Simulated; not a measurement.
**ZnS: one structure**

This cell was written in a non-standard basis with a shifted origin.

```yaml
crystal:
  lattice:
    - [2.52031, -2.52031, 0.00000]
    - [-5.04061, -5.04061, -5.04061]
    - [2.52031, 2.52031, 0.00000]
  atoms:
    - { symbol: S, position: [0.11506, 0.41568, 0.61485] }
    - { symbol: S, position: [0.61506, 0.91568, 0.11485] }
    - { symbol: Zn, position: [0.61506, 0.41568, 0.11485] }
    - { symbol: Zn, position: [0.11506, 0.91568, 0.61485] }
```

Question: Reduce this cell to its standard setting and name the space group.

Answer: Cubic, point group m-3m, Pearson symbol cF8, rock salt structure; the primitive cell holds 2 atoms. Sites, in one of the equivalent choices of origin:

Space group Fm-3m (No. 225); a = 5.0406 Å, b = 5.0406 Å, c = 5.0406 Å, α = 90.00°, β = 90.00°, γ = 90.00°

```json
[
 {"atom": "Zn", "site": "4a", "symmetry": "m-3m", "x": "0.0000", "y": "0.0000", "z": "0.0000"},
 {"atom": "S", "site": "4b", "symmetry": "m-3m", "x": "0.5000", "y": "0.5000", "z": "0.5000"}
]
```

Cell and atoms are relaxed ones (r2SCAN+D4, not spin-polarised). This is a model phase: the elements were set into a structure type, and it need not exist. Analysis: spglib and pymatgen, 0.01 Å.
